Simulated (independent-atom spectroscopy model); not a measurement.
X-ray reflectivity of WSe₂ / Bi₂Se₃ / In₂O₃ / AlN / Al₂O₃

Simulated: specular X-ray reflectivity by Parratt recursion with Névot-Croce roughness and Henke factors; no beam divergence or background; θ is the grazing angle of incidence, not 2θ. Photon energy 6930.3 eV; layers from the top.

| layer | density (g/cm³) | thickness (nm) | roughness of its top (nm) |
| --- | --- | --- | --- |
| WSe₂ | 9.12 | 29.5 | 0.35 |
| Bi₂Se₃ | 6.51 | 3.87 | 0.75 |
| In₂O₃ | 6.76 | 14.5 | 0.14 |
| AlN | 2.8 | 6.17 | 0.13 |
| Al₂O₃ | 3.95 | substrate | 0.79 |

| θ (°) | log₁₀ R |
| --- | --- |
| 0.07 | -0.01 |
| 0.09 | -0.01 |
| 0.11 | -0.02 |
| 0.13 | -0.02 |
| 0.15 | -0.02 |
| 0.17 | -0.03 |
| 0.19 | -0.03 |
| 0.21 | -0.03 |
| 0.23 | -0.04 |
| 0.25 | -0.04 |
| 0.27 | -0.05 |
| 0.29 | -0.05 |
| 0.31 | -0.06 |
| 0.33 | -0.07 |
| 0.35 | -0.08 |
| 0.37 | -0.09 |
| 0.39 | -0.11 |
| 0.41 | -0.13 |
| 0.43 | -0.18 |
| 0.45 | -0.27 |
| 0.47 | -0.48 |
| 0.49 | -0.82 |
| 0.51 | -0.76 |
| 0.53 | -0.90 |
| 0.55 | -1.19 |
| 0.57 | -1.27 |
| 0.59 | -1.42 |
| 0.61 | -1.47 |
| 0.63 | -1.30 |
| 0.65 | -1.33 |
| 0.67 | -1.68 |
| 0.69 | -2.21 |
| 0.71 | -1.87 |
| 0.73 | -1.66 |
| 0.75 | -1.71 |
| 0.77 | -1.91 |
| 0.79 | -2.08 |
| 0.81 | -2.14 |
| 0.83 | -2.24 |
| 0.85 | -2.38 |

The reflectivity stays below one half from 0.47° on. Away from its ends the grid shows 3 minima deeper than 0.02 in log₁₀ R, and log₁₀ R is -2.4 at 0.85°.
